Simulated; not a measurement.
An input:

Input:
```yaml
crystal:
  lattice:
    - [2.9179897483, 0.0, 0.0]
    - [-1.4589948742, 2.52705325, 0.0]
    - [0.0, 0.0, 2.84796]
  atoms:
    - { symbol: Ir, position: [0.0, 0.0, 0.0] }
    - { symbol: C, position: [0.3333333333, 0.6666666667, 0.5] }
kpoints:
  mp_grid: { grid: [9, 9, 8] }
hamiltonian:
  xc: r2scan
  pseudopotentials: { paw: { folder: ./paw }, kind: paw }
scf:
  occupations: { method: gaussian, width: 0.05 }
relax:
  f_tol: 0.02
  max_steps: 150
  cell: {}
output: { eigenvalues: true }
```

Problem. How many symmetry operations and irreducible k-points will the run report?

Solution. 12 operations, 60 of 648 k-points.

Problem. With a cutoff of 500 eV, how many plane waves at Γ?

Solution. 539.

It took roughly 50 core-seconds on shared server cores.

Space group P-6m2. The start of the workflow was typed in or built on a structure type; neither database checked (COD, Materials Project) lists it. Whether it is the stable phase at ambient conditions was not checked. Symmetry was held in the r²SCAN relaxation; whether a distortion lowers the energy is not shown. The run is not spin-polarised. Its formation energy is positive at this level, so the cell may be metastable or incomplete. Spin–orbit coupling is left out wherever it is not named.

Potentials: the earlier of the program's two PAW sets. The files were generated under PBE; for other functionals the program regenerates the frozen cores, and for LDA and PBEsol the local potential too.

The program is a plane-wave DFT code.
